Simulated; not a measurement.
Sb2S3:
```cif
data_S12Sb8
_chemical_formula_sum 'Sb8 S12'
_space_group_name_H-M_alt 'Pnma'
_space_group_IT_number 62
_space_group_name_Hall '-P 2ac 2n'
_cell_length_a 11.52795
_cell_length_b 3.83929
_cell_length_c 11.24833
_cell_angle_alpha 90.000
_cell_angle_beta 90.000
_cell_angle_gamma 90.000
loop_
_atom_site_label
_atom_site_type_symbol
_atom_site_symmetry_multiplicity
_atom_site_Wyckoff_symbol
_atom_site_fract_x
_atom_site_fract_y
_atom_site_fract_z
_atom_site_occupancy
Sb1 Sb 4 c 0.46974 0.25000 0.32646 1
Sb2 Sb 4 c 0.14653 0.25000 0.53454 1
S1 S 4 c 0.29627 0.25000 0.19005 1
S2 S 4 c 0.04932 0.75000 0.37815 1
S3 S 4 c 0.12401 0.25000 0.93882 1
```

Relaxed with r²SCAN+D4. r²SCAN+D4 (plane waves, PAW) gives a gap of 1.51 eV.

Q: What gap does HSE06 give on the same cell (PAW)?

A: 1.84 eV, 0.33 eV more. The hybrid was solved on a coarser mesh and at special points; the gap given is the minimum over both.

```tsv
k	v1 r²SCAN+D4	c1 r²SCAN+D4	v1 HSE06	c1 HSE06
Γ	0.00	1.67	…	…
X	-0.07	1.74	…	…
Z	-0.12	1.51	-0.17	1.84
U	-0.32	1.54	…	…
Y	-0.29	2.42	-0.36	2.81
S	-0.51	2.49	…	…
T	-0.57	2.12	-0.67	2.45
R	-0.85	2.32	-0.97	2.68
```

Q: Top valence (v1) and lowest conduction level (c1) in eV from each method's valence maximum (which need not be a listed point): supply the withheld HSE06 values.

A: 
- X, v1 HSE06: -0.12
- X, c1 HSE06: 2.07
- Γ, v1 HSE06: 0.00
- Γ, c1 HSE06: 2.01
- U, v1 HSE06: -0.42
- U, c1 HSE06: 1.88
- S, v1 HSE06: -0.62
- S, c1 HSE06: 2.84

Cost on shared cores: the r²SCAN+D4 run (SCF on a 3×7×3 mesh, then bands and DOS) very roughly 30 core-minutes, the HSE06 run (SCF on 2×4×2, then a few points) around 40 core-minutes (rough); the tasks are unlike.

Symmetry was held in the r²SCAN+D4 relaxation. Spin–orbit coupling is left out wherever it is not named.

Potentials: the later of the program's two PAW sets.
